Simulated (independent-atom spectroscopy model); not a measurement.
# X-ray reflectivity of Be / Si

Calculated: specular X-ray reflectivity by Parratt recursion with Névot-Croce roughness and Henke factors; no beam divergence or background; θ is the grazing angle of incidence, not 2θ. Photon energy 8047.8 eV; layers from the top.

| layer | density (g/cm³) | thickness (nm) | roughness of its top (nm) |
| --- | --- | --- | --- |
| Be | 1.8 | 5.83 | 0.12 |
| Si | 2.33 | substrate | 0.43 |

(θ (°), log₁₀ R): (0.100, 0.00), (0.150, -0.01), (0.200, -0.03), (0.250, -1.02), (0.300, -1.84), (0.350, -2.52), (0.400, -3.10), (0.450, -3.32), (0.500, -3.24), (0.550, -3.17), (0.600, -3.15), (0.650, -3.17), (0.700, -3.23), (0.750, -3.31), (0.800, -3.42), (0.850, -3.56), (0.900, -3.73), (0.950, -3.93), (1.000, -4.16), (1.050, -4.41), (1.100, -4.66), (1.150, -4.83), (1.200, -4.84), (1.250, -4.77), (1.300, -4.68), (1.350, -4.62), (1.400, -4.60), (1.450, -4.60), (1.500, -4.63), (1.550, -4.69), (1.600, -4.78), (1.650, -4.89), (1.700, -5.03), (1.750, -5.18), (1.800, -5.34), (1.850, -5.48), (1.900, -5.57), (1.950, -5.59), (2.000, -5.55), (2.050, -5.51)

The reflectivity stays below one half from 0.25° on. Away from its ends the grid shows 3 minima deeper than 0.02 in log₁₀ R, and log₁₀ R is -5.5 at 2.05°.
